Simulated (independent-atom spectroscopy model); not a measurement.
## X-ray fluorescence of YV₆Sn₆

Material: YV₆Sn₆, density 7.66 g/cm³ (from a DFT-relaxed cell). Simulated primary fluorescence of a thick homogeneous sample (Sherman equation, xraylib cascade cross sections); no secondary enhancement or detector response. Only a fixed set of main lines is modelled (Kα, Kβ; from Sc Lℓ, Lη, Lα, Lβ1-4,6,15, Lγ1-3; from Gd Mα and Mβ, which are rough), and Siegbahn partners within 80 eV are merged at their weighted mean. Lines under 1 keV or 0.3 % are left out.

Conditions: 30 keV photons, incidence 30°, take-off 60° from the surface.

```csv
energy (keV),assignment,relative intensity,depth (μm)
3.443,"Sn Lα1,2",1.2,2.3
3.663,Sn Lβ1,0.68,2.6
14.933,"Y Kα1,2",6.5,12
16.734,"Y Kβ1,3",1.2,14
25.044,Sn Kα2,53.2,17
25.271,Sn Kα1,100.0,17
28.471,"Sn Kβ1,3",29.8,18
29.111,Sn Kβ2,5.6,19
```

The depth is the 1/e sampling depth of each line in this geometry.

No peak is listed for V: its lines are not excited, lie outside the range or fall under the cut.
